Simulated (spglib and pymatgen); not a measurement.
Simulated powder pattern, Cu Kα, λ = 1.54184 Å (kinematic, ideal powder, no thermal factors, no anomalous dispersion; the 14 strongest lines at most, above 1 %, up to 2θ = 90°):

```json
[
 {"2θ (°)": "22.79", "I/Imax (%)": "100"},
 {"2θ (°)": "42.30", "I/Imax (%)": "2.2"},
 {"2θ (°)": "43.93", "I/Imax (%)": "12"},
 {"2θ (°)": "46.56", "I/Imax (%)": "8.1"},
 {"2θ (°)": "48.58", "I/Imax (%)": "2.6"},
 {"2θ (°)": "55.67", "I/Imax (%)": "4.5"},
 {"2θ (°)": "72.71", "I/Imax (%)": "1.5"},
 {"2θ (°)": "75.43", "I/Imax (%)": "1.5"},
 {"2θ (°)": "77.35", "I/Imax (%)": "3.7"},
 {"2θ (°)": "81.90", "I/Imax (%)": "6.2"}
]
```

Question: To which candidate does the pattern belong?
A. C, P6₃/mmc (No. 194), a = b = 2.4673 Å, c = 7.8031 Å, α = β = 90.00°, γ = 120.00°
B. C, R-3m, hexagonal axes (No. 166), a = b = 2.4664 Å, c = 24.8479 Å, α = β = 90.00°, γ = 120.00°
C. C, R-3m, hexagonal axes (No. 166), a = b = 2.4563 Å, c = 33.1909 Å, α = β = 90.00°, γ = 120.00°

Answer: A, C, P6₃/mmc (No. 194), a = b = 2.4673 Å, c = 7.8031 Å, α = β = 90.00°, γ = 120.00°

Other candidates: C, DFT-relaxed, Materials Project mp-2516584; C, DFT-relaxed, Materials Project mp-569304.

Structure: Materials Project mp-48, relaxed with DFT. Worked out with spglib and pymatgen to 0.01 Å.
